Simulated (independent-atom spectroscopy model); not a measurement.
## Microprobe k-ratios of Cs₂PdBr₆

Material: Cs₂PdBr₆, density 4.546 g/cm³ (from a DFT-relaxed cell). k-ratios are calculated against notional pure-element standards by Monte Carlo with 8000 tracks; absorption is included, secondary fluorescence is not, and H to Be give no line.

Input settings:

```yaml
task: "epma"
elements: ["Cs", "Pd", "Br"]
counts: [2, 1, 6]
density: 4.546   # g/cm^3
beam_energy: 10.0   # keV
take_off_angle: 40   # deg
```

Beam 10 keV at normal incidence, take-off angle 40°.

```
 line  mass share (%)  k-ratio  k / mass fraction  escaping fraction  mean depth (nm)
Cs Lα            31.2    0.284               0.91               0.95              150
Pd Lα            12.5    0.115               0.92               0.87              170
Br Lα            56.3    0.497               0.88               0.74              200
```

Run: 0.32 s of CPU time on 1 thread of Intel(R) Xeon(R) Processor @ 2.60GHz (shared host), peak memory 0.87 GiB. The time includes the standards where they had not yet been cached.
